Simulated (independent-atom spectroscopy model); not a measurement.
**X-ray reflectivity of WS₂ / MgO**

Model calculation of the specular X-ray reflectivity by Parratt recursion with Névot-Croce roughness and Henke factors; no beam divergence or background; θ is the grazing angle of incidence, not 2θ. Photon energy 17479.3 eV; layers from the top.

| layer | density (g/cm³) | thickness (nm) | roughness of its top (nm) |
| --- | --- | --- | --- |
| WS₂ | 6.44 | 4.55 | 0.44 |
| MgO | 3.58 | substrate | 0.81 |

(θ (°), log₁₀ R): (0.100, -0.05), (0.150, -0.70), (0.200, -1.20), (0.250, -1.61), (0.300, -2.03), (0.350, -2.47), (0.400, -2.93), (0.450, -3.34), (0.500, -3.57), (0.550, -3.66), (0.600, -3.75), (0.650, -3.88), (0.700, -4.06), (0.750, -4.28), (0.800, -4.52), (0.850, -4.74), (0.900, -4.92), (0.950, -5.08), (1.000, -5.22), (1.050, -5.37), (1.100, -5.53), (1.150, -5.70), (1.200, -5.87), (1.250, -6.05), (1.300, -6.23), (1.350, -6.40), (1.400, -6.57), (1.450, -6.75), (1.500, -6.92), (1.550, -7.10), (1.600, -7.28), (1.650, -7.47), (1.700, -7.66), (1.750, -7.85), (1.800, -8.04), (1.850, -8.23), (1.900, -8.43), (1.950, -8.63), (2.000, -8.83)

The reflectivity stays below one half from 0.15° on. Away from its ends the grid shows no minima deeper than 0.02 in log₁₀ R, and log₁₀ R is -8.8 at 2°.
